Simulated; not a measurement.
LiI (rock salt, space group No. 225) under volume change, plane-wave PAW PBEsol, scaled uniformly.

```csv
V (Å³/atom),E − E(relaxed) (meV/atom),P (GPa),gap on the k-mesh (eV)
23.388,17.5,2.64,4.32
24.159,7.3,1.61,4.32
24.930,1.7,0.74,4.32
25.701,0.0,0.00,4.32
26.472,1.5,-0.62,4.23
27.244,5.8,-1.15,4.11
28.015,12.5,-1.60,4.01
```

Problem. What does a third-order Birch–Murnaghan fit give for V₀, B₀ and B′?

Solution. V₀ = 25.71 Å³/atom, B₀ = 22.6 GPa, B′ = 4.5.

Space group Fm-3m (rock salt). The cell was relaxed with PBEsol under the symmetry of its start; of distortions, only those at the zone centre were tested. Scalar-relativistic: spin–orbit coupling is off unless named, which matters more the heavier the elements.

Potentials: the later of the program's two PAW sets.
